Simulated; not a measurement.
An input:

Input:
```yaml
crystal:
  lattice:
    - [-1.7365654643, 1.7365654643, 5.8765203006]
    - [1.7365654643, -1.7365654643, 5.8765203006]
    - [1.7365654643, 1.7365654643, -5.8765203006]
  atoms:
    - { symbol: Nb, position: [0.2493963739, 0.2493963739, 0.0] }
    - { symbol: Nb, position: [0.9993963739, 0.4993963739, 0.5] }
    - { symbol: As, position: [0.6676036261, 0.6676036261, 0.0] }
    - { symbol: As, position: [0.4176036261, 0.9176036261, 0.5] }
kpoints:
  mp_grid: { grid: [16, 16, 16] }
basis: { xc_grid: 2 }
hamiltonian:
  xc: pbe
  pseudopotentials: { paw: { folder: ./paw }, kind: paw }
scf:
  occupations: { method: gaussian, width: 0.05 }
relax:
  f_tol: 0.01
  max_steps: 60
  cell: { stress_tol: 0.015 }
output: { eigenvalues: true }
```

### Question
How many symmetry operations and irreducible k-points will the run report?

### Answer
8 operations, 349 of 4096 k-points.

### Question
With a cutoff of 420 eV, how many plane waves at Γ?

### Answer
1395.

It took about 4 core-minutes (a rough figure) on shared server cores.

Space group I4_1md. The cell was relaxed with PBE under the symmetry of its start. No spin polarisation was allowed.

Potentials: the earlier of the program's two PAW sets.

The program is a plane-wave DFT code.
